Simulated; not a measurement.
**HgO: computed property card**

HgO:
```xyz
8
Lattice="6.5815 0.0000 0.0000 0.0000 5.3861 0.0000 0.0000 0.0000 3.4769" Properties=species:S:1:pos:R:3 pbc="T T T"
Hg     4.0442     4.0396     2.6068
Hg     2.5373     1.3465     0.8701
Hg     5.8280     1.3465     0.8684
Hg     0.7534     4.0396     2.6085
O      5.6851     4.0396     0.2962
O      0.8964     1.3465     3.1807
O      4.1871     1.3465     2.0346
O      2.3943     4.0396     1.4423
```

Space group Pnma (No. 62); conventional cell a = 6.581 Å, b = 5.386 Å, c = 3.477 Å, α = 90.00°, β = 90.00°, γ = 90.00°.

Method: LDA (plane waves, PAW). Geometry: relaxed at this level of theory. Other levels are named where they apply.

Cell and energy:

```json
{
  "volume_per_atom": "15.41 Å³",
  "density": "11.67 g/cm³",
  "Formation energy from the elements (no fitted shifts)": "-0.37 eV/atom"
}
```

Electronic structure:

```json
{
  "band_gap": "1.24 eV (indirect)",
  "valence_band_maximum": "off the standard path, at k = (0.000, 0.490, 0.167) in fractions of the reciprocal vectors",
  "conduction_band_minimum": "off the standard path, at k = (0.000, -0.052, -0.109) in fractions of the reciprocal vectors",
  "smallest_direct_gap_on_the_standard_path": "1.57 eV",
  "Electron effective mass with spin–orbit coupling": "0.55, 0.69, 16 mₑ (principal values)",
  "HSE06 gap on the LDA cell": "2.47 eV",
  "Gap with spin–orbit coupling": "1.21 eV"
}
```

Mechanics:

```json
{
 "Bulk modulus (Birch–Murnaghan fit)": "49.6 GPa",
 "Pressure derivative B′": "7.8",
 "Elastic constants (relaxed ions, GPa)": "C11 = 138, C22 = 64.4, C33 = 71.6, C12 = 40.8, C13 = 56.8, C23 = 31.4, C44 = 9.3, C55 = 8.6, C66 = 12.4",
 "mechanical_stability": "stable (all eigenvalues of C positive)",
 "hill_bulk_and_shear_moduli": "54.3 and 14.1 GPa",
 "Young's modulus": "39.0 GPa",
 "Poisson's ratio": "0.38",
 "debye_temperature_from_the_elastic_constants": "149 K"
}
```

Dielectric response:

```json
{
 "Electronic dielectric constant ε∞ (DFPT)": "7.52 (xx), 5.62 (yy), 6.00 (zz)",
 "Born charges (a third of the trace)": "Hg +1.98, O -1.98 e"
}
```

Charges:

```json
{
  "bader_charges": "Hg +0.90, O -0.90 e"
}
```

The workflow started from a Materials Project entry (that database holds measured and hypothetical structures alike); the Crystallography Open Database files this formula in space group No. 62, but the cells were not matched. Whether it is the stable phase at ambient conditions was not checked. The LDA relaxation kept the symmetry of its start; whether a distortion lowers the energy is not shown. A crystal of weakly bound chains computed without a dispersion correction: the cell and the soft elastic constants depend strongly on that. The references are the lowest solids computed at this level, not always the standard phases (solids in place of the gases). Spin–orbit coupling is left out wherever it is not named.

Potentials: the later of the program's two PAW sets.
